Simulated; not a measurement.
GaP (zinc blende, F-43m) under volume change, plane-wave PAW r²SCAN, scaled uniformly.

| V (Å³/atom) | E − E(relaxed) (meV/atom) | P (GPa) | gap on the k-mesh (eV) |
|---|---|---|---|
| 18.430 | 53.3 | 10.17 | 1.67 |
| 19.038 | 22.4 | 6.23 | 1.74 |
| 19.645 | 5.3 | 2.87 | 1.80 |
| 20.253 | 0.0 | 0.01 | 1.85 |
| 20.860 | 4.7 | -2.43 | 1.90 |
| 21.468 | 17.9 | -4.49 | 1.85 |
| 22.076 | 38.4 | -6.24 | 1.61 |

### Question
What does a third-order Birch–Murnaghan fit give for V₀, B₀ and B′?

### Answer
V₀ = 20.25 Å³/atom, B₀ = 87.6 GPa, B′ = 4.4.

Symmetry was held in the r²SCAN relaxation; phonons on a q-mesh show no instability. Spin–orbit coupling is left out wherever it is not named.

Potentials: the earlier of the program's two PAW sets. The files were generated under PBE; for other functionals the program regenerates the frozen cores, and for LDA and PBEsol the local potential too.
